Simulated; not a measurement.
Hg:
```xyz
1
Lattice="1.7707 1.0223 2.1955 -1.7707 1.0223 2.1955 0.0000 -2.0447 2.1955" Properties=species:S:1:pos:R:3 pbc="T T T"
Hg     0.0000     0.0000     0.0000
```

Relaxed with PBEsol. Special points in fractions of this cell's reciprocal vectors: Γ (0.000, 0.000, 0.000); T (0.500, 0.500, 0.500); H2 (0.689, 0.311, 0.500); H0 (0.500, -0.311, 0.311); L (0.500, 0.000, 0.000); S0 (0.406, -0.406, 0.000); S2 (0.594, 0.000, 0.406); F (0.500, 0.000, 0.500).

Question: List the band energies nearest the Fermi level at these points for plane-wave PAW PBEsol.

Answer: In eV from the Fermi level; about four levels below and three above (degenerate sets whole), none deeper than 8.9 eV; … stands for higher levels left out; points with the same levels are listed once.

```json
[
 {"k": "Γ", "below": "-7.73 -7.73 -6.25 -6.14 -6.14", "above": "11.46 …"},
 {"k": "T", "below": "-7.28 -7.28 -5.45 -5.45", "above": "0.17 1.74 …"},
 {"k": "H2", "below": "-7.41 -6.69 -6.62 -5.68", "above": "0.90 2.58 …"},
 {"k": "L", "below": "-6.27 -5.93 -2.26 -2.00", "above": "…"},
 {"k": "S0", "below": "-6.24 -6.04 -5.82 -0.32", "above": "0.92 …"},
 {"k": "F", "below": "-6.15 -5.99 -5.37 -0.07", "above": "0.77 …"}
]
```

Space group R-3m (simple rhombohedral). The PBEsol relaxation kept the symmetry of its start. The substance is a gas or liquid at ambient conditions; this is its low-temperature solid. Spin–orbit coupling is left out wherever it is not named.

Potentials: the later of the program's two PAW sets.
